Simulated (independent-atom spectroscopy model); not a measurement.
SmCo₉Si₄: X-ray fluorescence

Material: SmCo₉Si₄, density 7.744 g/cm³ (from a DFT-relaxed cell). Calculated with the Sherman equation for a thick sample under monochromatic light: primary fluorescence only, ideal detector. Only a fixed set of main lines is modelled (Kα, Kβ; from Sc Lℓ, Lη, Lα, Lβ1-4,6,15, Lγ1-3; from Gd Mα and Mβ, which are rough), and Siegbahn partners within 80 eV are merged at their weighted mean. Lines under 1 keV or 0.3 % are left out.

Conditions: 15 keV photons, incidence 60°, take-off 40° from the surface.

```tsv
energy (keV)	assignment	relative intensity	depth (μm)
5.633	Sm Lα1,2	6.1	4.4
6.196	Sm Lβ4	0.71	5.3
6.206	Sm Lβ1	4.4	5.3
6.317	Sm Lβ3	1.1	5.5
6.587	Sm Lβ2,15	1.4	5.9
6.925	Co Kα1,2	100.0	4.7
7.183	Sm Lγ1	0.72	5.1
7.482	Sm Lγ2,3	0.38	4.8
7.649	Co Kβ1,3	14.2	5.0
```

The depth is the 1/e sampling depth of each line in this geometry.

No peak is listed for Si: its lines are not excited, lie outside the range or fall under the cut.
